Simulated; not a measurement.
According to LDA (plane waves, PAW), HfO$_{2}$ in the fluorite structure (Fm-3m) relaxes to a = 5.002 Å. Hf has 8 nearest neighbours from 2.17 Å (cubic); O has 4 nearest neighbours from 2.17 Å (tetrahedral). Against the elements it lies at -3.61 eV/atom, with no fitted shifts.

The Kohn–Sham gap is 3.66 eV (direct). The valence maximum lies at X and the conduction minimum at X (3 equivalent valleys). Electrons at the band edge weigh 0.68, 0.68, 1.1 mₑ (principal values). The hole mass is 0.28, 3.0, 3.0 mₑ (principal values).

An equation-of-state fit gives a bulk modulus of 2820 kbar. The relaxed-ion elastic constants in GPa are C11 = 606, C12 = 120, C44 = 75.0. The elastic constants imply a Debye temperature near 506 K. Perturbation theory gives ε∞ = 5.40. Letting the ions move raises it to ε0 = 34.8. Born charges are Hf +5.59, O -2.79 e. The phonon dispersion is unstable, down to 156i cm⁻¹. Without the LO–TO term the highest mode at Γ lies at 596 cm^-1.

This is a known high-temperature phase of the composition, computed here at zero pressure and temperature. The LDA relaxation kept the symmetry of its start. No spin polarisation was allowed. The references are the lowest solids computed at this level, not always the standard phases (solids in place of the gases). Spin–orbit coupling is left out wherever it is not named.

Potentials: the earlier of the program's two PAW sets. The files were generated under PBE; for other functionals the program regenerates the frozen cores, and for LDA and PBEsol the local potential too.
